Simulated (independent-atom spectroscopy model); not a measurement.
Calculated thin-foil intensities (RBEB ionisation, xraylib yields and rates) for an ideal detector. Only a fixed set of main lines is modelled (Kα, Kβ; from Sc Lℓ, Lη, Lα, Lβ1-4,6,15, Lγ1-3; from Gd Mα and Mβ, which are rough), and Siegbahn partners within 80 eV are merged at their weighted mean. Lines under 0.5 % are left out. Conditions: 100 keV beam, spectrum up to 10 keV.

Q: Which composition gives this spectrum?

```tsv
energy (keV)	relative intensity
0.678	3.6
0.693	0.97
0.776	41.4
0.791	11.8
0.866	2.3
1.487	100.0
1.554	1.3
6.925	43.9
7.649	5.9
```

In this model the signal per atom, relative to the largest, is 1.00 for the peak at 6.925, 0.911 for the peak at 1.487.

A. Al₁₀Co
B. Al₃Co₂
C. Al₉Co₂
D. Al₅Co₂

A: D. Assignments: 0.678 Co Lℓ, 0.693 Co Lη, 0.776 Co Lα1,2, 0.791 Co Lβ1, 0.866 Co Lβ3,4, 1.487 Al Kα1,2, 1.554 Al Kβ1,3, 6.925 Co Kα1,2, 7.649 Co Kβ1,3. Intensity over signal per atom gives Co 43.9/1.00 ≈ 44, Al 100.0/0.911 ≈ 110, in the ratio 2 : 5.
